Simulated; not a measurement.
A relaxation computed with an electronic-structure code, from input to last step.

```yaml
crystal:
  lattice:
    - [5.9272543995, 0.0, 0.0]
    - [-2.9636271998, 5.1331528847, 0.0]
    - [0.0, 0.0, 8.105797]
  atoms:
    - { symbol: Cs, position: [0.0, 0.0, 0.0] }
    - { symbol: Sc, position: [0.0, 0.0, 0.5] }
    - { symbol: W, position: [0.33333333, 0.66666667, 0.273654] }
    - { symbol: W, position: [0.66666667, 0.33333333, 0.726346] }
    - { symbol: O, position: [0.164213, 0.835787, 0.343431] }
    - { symbol: O, position: [0.835787, 0.164213, 0.656569] }
    - { symbol: O, position: [0.164213, 0.328426, 0.343431] }
    - { symbol: O, position: [0.835787, 0.671574, 0.656569] }
    - { symbol: O, position: [0.671574, 0.835787, 0.343431] }
    - { symbol: O, position: [0.328426, 0.164213, 0.656569] }
    - { symbol: O, position: [0.33333333, 0.66666667, 0.054106] }
    - { symbol: O, position: [0.66666667, 0.33333333, 0.945894] }
basis:
  ecutwfc: 420
kpoints:
  mp_grid: { grid: [3, 3, 2] }
hamiltonian:
  xc: pbe
scf:
  occupations: { method: gaussian, width: 0.1 }
  lower_state_search: "off"
output:
  forces: true
  stress: true
  eigenvalues: true
relax:
  adjacent_minimum: "off"
  f_tol: 0.04
  max_steps: 70
  cell: { stress_tol: 0.4 }
```

```bash
dft run input.yaml --threads 1 --pin off --max-ram 2560MiB --backend cpu --events-out ev --progress --plain --runs-dir out
```

Computed with DFT PBE, scalar-relativistic, plane waves, PAW.

Of 5 frames 5 are shown, positions in Å and forces in eV/Å; the SCF threshold varies from step to step. Steps run on the plane waves of an earlier cell, with a Pulay correction in the pressure. The basis is chosen afresh for the last frame, the zero of the energies, and at times for earlier ones too; energy and pressure step there, also at an unchanged geometry.

```xyz
12
Lattice="5.9273 0.0000 0.0000 -2.9636 5.1332 0.0000 0.0000 0.0000 8.1058" Properties=species:S:1:pos:R:3:forces:R:3 pbc="T T T" step=1 free_energy_over_end_meV_per_atom=12.96 pressure_GPa=-3.46
Cs    0.0000    0.0000    0.0000    0.0000    0.0000    0.0000
Sc    0.0000    0.0000    4.0529    0.0000    0.0000    0.0000
W     0.0000    3.4221    2.2182    0.0000    0.0000   -0.3639
W     2.9636    1.7111    5.8876    0.0000    0.0000    0.3639
O    -1.5036    4.2902    2.7838    0.8605   -0.4968   -0.2228
O     4.4673    0.8429    5.3220   -0.8605    0.4968    0.2228
O     0.0000    1.6859    2.7838    0.0000    0.9937   -0.2228
O     2.9636    3.4473    5.3220    0.0000   -0.9937    0.2228
O     1.5036    4.2902    2.7838   -0.8605   -0.4968   -0.2228
O     1.4600    0.8429    5.3220    0.8605    0.4968    0.2228
O     0.0000    3.4221    0.4386    0.0000    0.0000    1.4407
O     2.9636    1.7111    7.6672    0.0000    0.0000   -1.4407
12
Lattice="5.9321 0.0000 0.0000 -2.9661 5.1374 0.0000 0.0000 0.0000 8.2287" Properties=species:S:1:pos:R:3:forces:R:3 pbc="T T T" step=2 free_energy_over_end_meV_per_atom=1.58 pressure_GPa=0.24
Cs    0.0000    0.0000    0.0000    0.0000    0.0000    0.0000
Sc    0.0000    0.0000    4.1144    0.0000    0.0000    0.0000
W     0.0000    3.4249    2.3407    0.0000    0.0000   -0.0861
W     2.9661    1.7125    5.8880    0.0000    0.0000    0.0861
O    -1.4851    4.2823    2.8867   -0.0909    0.0525    0.0505
O     4.4512    0.8550    5.3420    0.0909   -0.0525   -0.0505
O     0.0000    1.7100    2.8867    0.0000   -0.1049    0.0505
O     2.9661    3.4273    5.3420    0.0000    0.1049   -0.0505
O     1.4851    4.2823    2.8867    0.0909    0.0525    0.0505
O     1.4809    0.8550    5.3420   -0.0909   -0.0525   -0.0505
O     0.0000    3.4249    0.5920    0.0000    0.0000   -0.1060
O     2.9661    1.7125    7.6367    0.0000    0.0000    0.1060
12
Lattice="5.9125 0.0000 0.0000 -2.9563 5.1204 0.0000 0.0000 0.0000 8.2763" Properties=species:S:1:pos:R:3:forces:R:3 pbc="T T T" step=3 free_energy_over_end_meV_per_atom=1.14 pressure_GPa=0.06
Cs    0.0000    0.0000    0.0000    0.0000    0.0000    0.0000
Sc    0.0000    0.0000    4.1381    0.0000    0.0000    0.0000
W     0.0000    3.4136    2.3420    0.0000    0.0000    0.0896
W     2.9563    1.7068    5.9343    0.0000    0.0000   -0.0896
O    -1.4832    4.2700    2.8997   -0.0063    0.0036   -0.0010
O     4.4395    0.8504    5.3766    0.0063   -0.0036    0.0010
O     0.0000    1.7009    2.8997    0.0000   -0.0072   -0.0010
O     2.9563    3.4195    5.3766    0.0000    0.0072    0.0010
O     1.4832    4.2700    2.8997    0.0063    0.0036   -0.0010
O     1.4730    0.8504    5.3766   -0.0063   -0.0036    0.0010
O     0.0000    3.4136    0.5918    0.0000    0.0000   -0.0664
O     2.9563    1.7068    7.6844    0.0000    0.0000    0.0664
12
Lattice="5.9103 0.0000 0.0000 -2.9551 5.1185 0.0000 0.0000 0.0000 8.3040" Properties=species:S:1:pos:R:3:forces:R:3 pbc="T T T" step=4 free_energy_over_end_meV_per_atom=1.22 pressure_GPa=0.00
Cs    0.0000    0.0000    0.0000    0.0000    0.0000    0.0000
Sc    0.0000    0.0000    4.1520    0.0000    0.0000    0.0000
W     0.0000    3.4123    2.3559    0.0000    0.0000    0.0210
W     2.9551    1.7062    5.9481    0.0000    0.0000   -0.0210
O    -1.4835    4.2688    2.9128    0.0061   -0.0035   -0.0020
O     4.4386    0.8497    5.3911   -0.0061    0.0035    0.0020
O     0.0000    1.6994    2.9128    0.0000    0.0070   -0.0020
O     2.9551    3.4191    5.3911    0.0000   -0.0070    0.0020
O     1.4835    4.2688    2.9128   -0.0061   -0.0035   -0.0020
O     1.4717    0.8497    5.3911    0.0061    0.0035    0.0020
O     0.0000    3.4123    0.6045    0.0000    0.0000   -0.0113
O     2.9551    1.7062    7.6995    0.0000    0.0000    0.0113
12
Lattice="5.9103 0.0000 0.0000 -2.9551 5.1185 0.0000 0.0000 0.0000 8.3040" Properties=species:S:1:pos:R:3:forces:R:3 pbc="T T T" step=5 free_energy_over_end_meV_per_atom=0.00 pressure_GPa=0.10
Cs    0.0000    0.0000    0.0000    0.0000    0.0000    0.0000
Sc    0.0000    0.0000    4.1520    0.0000    0.0000    0.0000
W     0.0000    3.4123    2.3559    0.0000    0.0000    0.0207
W     2.9551    1.7062    5.9481    0.0000    0.0000   -0.0207
O    -1.4835    4.2688    2.9128    0.0061   -0.0035   -0.0022
O     4.4386    0.8497    5.3911   -0.0061    0.0035    0.0022
O     0.0000    1.6994    2.9128    0.0000    0.0071   -0.0022
O     2.9551    3.4191    5.3911    0.0000   -0.0071    0.0022
O     1.4835    4.2688    2.9128   -0.0061   -0.0035   -0.0022
O     1.4717    0.8497    5.3911    0.0061    0.0035    0.0022
O     0.0000    3.4123    0.6045    0.0000    0.0000   -0.0112
O     2.9551    1.7062    7.6995    0.0000    0.0000    0.0112
```

The run took 36 s on 1 thread of Arm Neoverse V1, with other jobs on the host, peak memory 0.53 GiB.

The k mesh is coarse. Spin–orbit coupling is left out, which can shift energies with elements as heavy as these.